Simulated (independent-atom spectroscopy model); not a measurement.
**X-ray reflectivity of Ni / WSe₂ / SrTiO₃**

Simulated: specular X-ray reflectivity by Parratt recursion with Névot-Croce roughness and Henke factors; no beam divergence or background; θ is the grazing angle of incidence, not 2θ. Photon energy 8047.8 eV; layers from the top.

```
 layer  density (g/cm³)  thickness (nm)  roughness of its top (nm)
    Ni              8.6            3.28                       0.29
  WSe₂             9.06              50                       0.97
SrTiO₃             5.12       substrate                       0.62
```

(θ (°), log₁₀ R): (0.070, 0.00), (0.090, -0.01), (0.110, -0.01), (0.130, -0.01), (0.150, -0.01), (0.170, -0.01), (0.190, -0.01), (0.210, -0.02), (0.230, -0.02), (0.250, -0.02), (0.270, -0.03), (0.290, -0.03), (0.310, -0.04), (0.330, -0.05), (0.350, -0.07), (0.370, -0.11), (0.390, -0.26), (0.410, -0.51), (0.430, -0.74), (0.450, -0.89), (0.470, -1.08), (0.490, -1.08), (0.510, -1.41), (0.530, -1.31), (0.550, -1.42), (0.570, -1.72), (0.590, -1.57), (0.610, -1.65), (0.630, -1.98), (0.650, -1.85), (0.670, -1.82), (0.690, -2.12), (0.710, -2.17), (0.730, -2.01), (0.750, -2.17), (0.770, -2.46), (0.790, -2.28), (0.810, -2.24), (0.830, -2.51), (0.850, -2.62), (0.870, -2.42), (0.890, -2.48), (0.910, -2.79), (0.930, -2.74), (0.950, -2.58), (0.970, -2.72), (0.990, -3.00), (1.010, -2.85), (1.030, -2.74), (1.050, -2.93), (1.070, -3.16), (1.090, -2.97), (1.110, -2.91), (1.130, -3.12), (1.150, -3.29), (1.170, -3.09), (1.190, -3.06), (1.210, -3.28), (1.230, -3.40), (1.250, -3.21)

The reflectivity stays below one half from 0.41° on. Away from its ends the grid shows 11 minima deeper than 0.02 in log₁₀ R, and log₁₀ R is -3.2 at 1.25°.
